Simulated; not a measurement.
Problem. Each is relaxed and computed with DFT-PBE with PAW potentials. Which is the only one with a gap?
(A) InSb, P6_222 (In on 3c, Sb on 3d)
(B) BiB, P6_222 (B on 3d, Bi on 3c)
(C) BeTe, P6_222 (Be on 3d, Te on 3c)
(D) GaAs, P6_222 (Ga on 3d, As on 3c)

Solution. C, BeTe, P6_222 (Be on 3d, Te on 3c). BeTe: gap 1.40 eV (indirect); BiB: metal; InSb: metal; GaAs: metal. Constructed cells (a structure type filled with these elements, in neither database checked): BeTe, P6_222 (Be on 3d, Te on 3c); BiB, P6_222 (B on 3d, Bi on 3c). Typed or built starts, not in the databases checked: InSb, P6_222 (In on 3c, Sb on 3d); GaAs, P6_222 (Ga on 3d, As on 3c). Not the usual ambient phase: InSb, P6_222 (In on 3c, Sb on 3d); GaAs, P6_222 (Ga on 3d, As on 3c). All cells were relaxed under the symmetry of their starts (and spin orders); stability against distortions was not tested throughout. Spin–orbit coupling is left out wherever it is not named.

Potentials: the later of the program's two PAW sets.
